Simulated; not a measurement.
**Energy ranking of La2NO2 structures**

All numbers below come from an electronic-structure code, DFT PBE, scalar-relativistic, plane waves, PAW. All cells share a 420 eV cutoff and Γ-centred k meshes spaced at most about 0.3 Å⁻¹ (about 0.25 or finer for metals, 2π included). No spin polarisation.

The zero of energy is the elements' standard structures at the same level (N₂, O₂ as molecules); no fitted shifts are applied.

All energies are static (0 K, no zero-point motion). The comparison covers the computed candidates alone. Kohn–Sham gaps at this level usually fall short of measured ones. In P-3m1, P3m1 an odd number of electrons in the primitive cell allows no gap without spin; a larger cell or a magnetic state could open one. A magnetic state wasn't ruled out in cells without spin, among them P-3m1, P3m1.

Invented guesses were relaxed alike, and ends that match in structure were merged. ΔE counts from the first row. Coordination counts N or O atoms around La (for each partner element, those within 1.25 times its shortest distance or 1.15 times the sum of covalent radii, where it is the nearest in units of that sum or under 1.3; a plus sign parts groups by distance over the sum of covalent radii; a slash parts the counts of unlike sites). The ends were matched against large subsets of the Crystallography Open Database and the Materials Project, so a missing match doesn't prove that a structure is unreported.

```json
{"#": "1", "reached from": "a cell proposed by chemical analogy", "type and space group": "P-1 (No. 2)", "atoms": "10", "Å³/atom": "18.9", "coordination": "La 4+1/6+1", "ΔE (meV/atom)": "0", "gap on mesh (eV)": "0.13", "in databases": "no match"}
{"#": "2", "reached from": "TbAl2Si2 type (P-3m1)", "type and space group": "P-3m1 (No. 164)", "atoms": "5", "Å³/atom": "17.0", "coordination": "La 7", "ΔE (meV/atom)": "97", "gap on mesh (eV)": "0.00", "in databases": "no match"}
{"#": "3", "reached from": "a cell proposed by chemical analogy", "type and space group": "P3m1 (No. 156)", "atoms": "5", "Å³/atom": "16.9", "coordination": "La 4+3/7", "ΔE (meV/atom)": "117", "gap on mesh (eV)": "0.00", "in databases": "no match"}
```

The lowest: Space group P-1 (No. 2), triclinic, a = 4.000 Å, b = 6.851 Å, c = 7.056 Å, α = 97.1°, β = 98.2°, γ = 93.7°. La on its first site has 4 O at 2.36–2.48 Å, 2 N at 2.59–2.66 Å and 1 N at 3.12 Å; La on its second site has 3 O at 2.30–2.37 Å, 1 N at 2.40 Å and 1 O at 2.74 Å; N is surrounded by 1 N at 1.38 Å, 1 La at 2.40 Å and 2 La at 2.59–2.66 Å; O on its first site has 4 La at 2.30–2.46 Å; O on its second site has 3 La at 2.37–2.48 Å and 1 La at 2.74 Å. Its energy over the elements is −2.403 eV/atom. It lies below the elements, which doesn't yet make it stable against other compounds or structures. An observed structure of this formula, if there is one, may be missing.

```cif
data_structure
_symmetry_space_group_name_H-M 'P-1'
_symmetry_Int_Tables_number 2
_cell_length_a 4.0000
_cell_length_b 6.8514
_cell_length_c 7.0556
_cell_angle_alpha 97.060
_cell_angle_beta 98.173
_cell_angle_gamma 93.711
_cell_volume 189.28
loop_
_atom_site_label
_atom_site_type_symbol
_atom_site_symmetry_multiplicity
_atom_site_Wyckoff_symbol
_atom_site_fract_x
_atom_site_fract_y
_atom_site_fract_z
_atom_site_occupancy
La1 La 2 i 0.68091 0.90281 0.26426 1
La2 La 2 i 0.82977 0.62789 0.72689 1
N1 N 2 i 0.98649 0.09921 0.02567 1
O1 O 2 i 0.76269 0.92157 0.60353 1
O2 O 2 i 0.70639 0.55632 0.33203 1
```

The second: Space group P-3m1 (No. 164), trigonal, a = 3.986 Å, c = 6.187 Å. La has 4 O at 2.39–2.44 Å and 3 N at 2.77 Å; N has 6 La at 2.77 Å and 6 O at 3.19 Å; O has 4 La at 2.39–2.44 Å, 3 O at 2.91 Å and 3 N at 3.19 Å. Counting N or O atoms around La, the first has La 4+1/6+1 and the second has La 7. The first holds N–N pairs (shortest 1.38 Å); in the second the shortest N–N distance is 3.99 Å. Cells relaxed within their symmetry can be saddle points.

```
La N O
1.0
     3.98624    0.00000    0.00000
    -1.99312    3.45219    0.00000
     0.00000    0.00000    6.18704
La N O
2 1 2
Direct
  0.33333 0.66667 0.24906
  0.66667 0.33333 0.75094
  0.00000 0.00000 0.00000
  0.33333 0.66667 0.64414
  0.66667 0.33333 0.35586
```

Some types were kept out of the candidates beforehand, so the set may lack a known form.
